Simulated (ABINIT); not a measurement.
ABINIT input for H$_{2}$O, PBE with JTH PAW datasets:

```
pp_dirpath "./pseudo"
pseudos "H.GGA_PBE-JTH.xml, O.GGA_PBE-JTH.xml"

acell 3*1.0 angstrom
rprim
    3.348090000000     0.000000000000     0.000000000000
    0.000000000000     3.348090000000     0.000000000000
    0.000000000000     0.000000000000     3.239950000000
ntypat 2
znucl 1 8
natom 6
typat 1 1 1 1 2 2
xred
    0.334670000000     0.334670000000     0.325590000000
    0.165330000000     0.834670000000     0.825590000000
    0.665330000000     0.665330000000     0.325590000000
    0.834670000000     0.165330000000     0.825590000000
    0.000000000000     0.000000000000     0.008820000000
    0.500000000000     0.500000000000     0.508820000000
tolsym 1e-5
chksymtnons 0
chkprim 0

ecut 30
pawecutdg 60
pawovlp 20
ngkpt 7 7 7
nshiftk 1
shiftk 0 0 0
nband 11
occopt 7
tsmear 0.001
diemac 8
tolvrs 1e-10
nstep 90

nucefg 2
quadmom 0.00286 0.0256
nucfc 1
prtwf 0
prtden 0
prteig 0
prtebands 0
prtgsr 0
```

The cell comes from the Materials Project (a computed structure). It is H2O in P4₂nm; whether this form has been observed was not checked. Stability against distortions was not tested. Forces on the atoms reach 0.46 eV/Å at this level.

Each row changes or adds one setting. The quadmom values are sizes without sign and don't touch the SCF cycle. The limit is 90 steps.  

Task: Which of these changes costs the most SCF steps: diemac = 1; diemac = 1000; diemac = 16; diemac = 2; diemac = 40; diemix = 0.2; iscf = 2; iscf = 3; nline = 1; nline = 8?

Result: diemix = 0.2, with 32 steps against 11.

| setting typed | SCF steps | k-points | converged |
|---|---|---|---|
| as in the input | 11 | 40 | yes |
| diemac = 1 | 12 | 40 | yes |
| diemac = 1000 | 11 | 40 | yes |
| diemac = 16 | 11 | 40 | yes |
| diemac = 2 | 11 | 40 | yes |
| diemac = 40 | 11 | 40 | yes |
| diemix = 0.2 | 32 | 40 | yes |
| iscf = 2 | 21 | 40 | yes |
| iscf = 3 | 17 | 40 | yes |
| nline = 1 | 23 | 40 | yes |
| nline = 8 | 12 | 40 | yes |
